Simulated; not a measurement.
**MoSi2-type CmCd2**

The computed numbers are results of PBE, scalar-relativistic (collinear spin) in a plane-wave PAW code at 420 eV, Γ-centred 14×14×14 mesh, 0.05 eV Gaussian smearing. The datasets are the program's generated set soft_2.

```
Cm Cd
1.0
    -1.71774    1.71774    6.42575
     1.71774   -1.71774    6.42575
     1.71774    1.71774   -6.42575
Cm Cd
1 2
Cartesian
  0.0000 0.0000 0.0000
  0.0000 0.0000 4.1620
  0.0000 0.0000 8.6895
```

The start was a prototype's sites filled with these elements, not a measured cell.

Magnetic state: ferromagnetic, site spin moments Cm 6.92 μB.

Problem. Which orbitals carry the states at the Fermi level, and how many states are there?

Solution. Within 0.1 eV of it: Cm 6d 64 %, Cm 5f 24 % (shares among the projected shells, which hold 79 % of the states there; no valence p shell of Cm is among them). The density of states at the Fermi level is about 2.3 states/eV per cell, averaged over 0.3 eV.

Density of states (tetrahedra, averaged over 0.3 eV; states/eV per cell of 3 atoms; energy in eV from the Fermi level; projections on Löwdin-orthogonalised atomic orbitals, summed over sites):

```
    E  total  Cm 5f up  Cm 5f down  Cm 6d up  Cd 5s  Cm 6d down
-6.70    0.4       0.0         0.0       0.0    0.3         0.0
-6.40    0.4       0.0         0.0       0.0    0.3         0.0
-6.10    0.4       0.0         0.0       0.0    0.3         0.0
-5.80    0.4       0.0         0.0       0.0    0.3         0.0
-5.50    0.5       0.0         0.0       0.0    0.3         0.0
-5.20    0.5       0.0         0.0       0.0    0.3         0.0
-4.90    0.6       0.0         0.0       0.0    0.3         0.0
-4.60    0.6       0.0         0.0       0.1    0.4         0.0
-4.30    0.7       0.0         0.0       0.1    0.4         0.0
-4.00    0.8       0.0         0.0       0.1    0.4         0.1
-3.70    0.8       0.1         0.0       0.1    0.4         0.1
-3.40    2.9       1.9         0.0       0.2    0.5         0.1
-3.10   18.1      17.0         0.0       0.3    0.4         0.1
-2.80    4.7       3.6         0.0       0.2    0.5         0.1
-2.50    1.8       0.2         0.0       0.3    0.7         0.3
-2.20    1.6       0.1         0.0       0.3    0.6         0.3
-1.90    1.0       0.0         0.0       0.2    0.3         0.2
-1.60    0.9       0.0         0.0       0.2    0.2         0.2
-1.30    1.0       0.0         0.0       0.3    0.1         0.2
-1.00    1.5       0.0         0.0       0.4    0.2         0.3
-0.70    1.9       0.0         0.1       0.6    0.2         0.4
-0.40    2.7       0.0         0.3       0.9    0.2         0.6
-0.10    2.4       0.0         0.4       0.8    0.1         0.4
 0.20    2.2       0.0         0.5       0.9    0.1         0.2
 0.50    5.8       0.0         4.4       0.6    0.1         0.3
 0.80   12.9       0.0        11.2       0.3    0.1         0.7
 1.10    6.1       0.0         4.6       0.4    0.2         0.5
 1.40    2.4       0.0         0.6       0.5    0.2         0.7
 1.70    1.5       0.0         0.2       0.3    0.2         0.4
 2.00    1.8       0.0         0.2       0.5    0.3         0.4
 2.30    2.2       0.0         0.2       0.6    0.3         0.5
 2.60    2.2       0.0         0.1       0.9    0.3         0.3
 2.90    2.4       0.0         0.1       0.8    0.3         0.4
 3.20    2.3       0.0         0.0       0.8    0.3         0.4
 3.50    2.8       0.0         0.1       0.8    0.3         0.6
 3.80    2.5       0.0         0.0       0.5    0.3         0.8
 4.10    2.1       0.0         0.0       0.4    0.2         0.7
```

Without a U the 5f levels of Cm lie too near the Fermi level, so their share of the states there, and what hangs on it, is overstated. These numbers lack spin–orbit coupling. The run wasn't fully tested for a lower electronic state. Site moments are of spin, integrated over atomic spheres. The moments were started parallel, and the real magnetic order may be another.

Timing: the run behind this (3 atoms in its input, 2 SCF iterations) needed 81 s (wall time) on 2 threads (processor not recorded). The program was a development build.
